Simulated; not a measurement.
Question: Each is relaxed and computed with PBEsol (plane waves, PAW). Which is the only metal?
(A) BRu, CsCl type
(B) MgO, CsCl type
(C) BAs, P6_422 (B on 3c, As on 3d)
(D) AlBN2, chalcopyrite

Answer: A, BRu, CsCl type. BRu: metal; BAs: gap 0.31 eV (indirect); MgO: gap 2.47 eV (indirect); AlBN2: gap 2.69 eV (direct). Constructed cells (a structure type filled with these elements, in neither database checked): BRu, CsCl type. Typed or built starts, not in the databases checked: BAs, P6_422 (B on 3c, As on 3d); AlBN2, chalcopyrite. Not the usual ambient phase: BAs, P6_422 (B on 3c, As on 3d); MgO, CsCl type. Unstable at this level: MgO, CsCl type. All cells were relaxed under the symmetry of their starts (and spin orders); stability against distortions was not tested throughout. Rows with no word on spin ran without spin polarisation. Spin–orbit coupling is left out wherever it is not named.

Potentials: the earlier of the program's two PAW sets. The files were generated under PBE; for other functionals the program regenerates the frozen cores, and for LDA and PBEsol the local potential too.
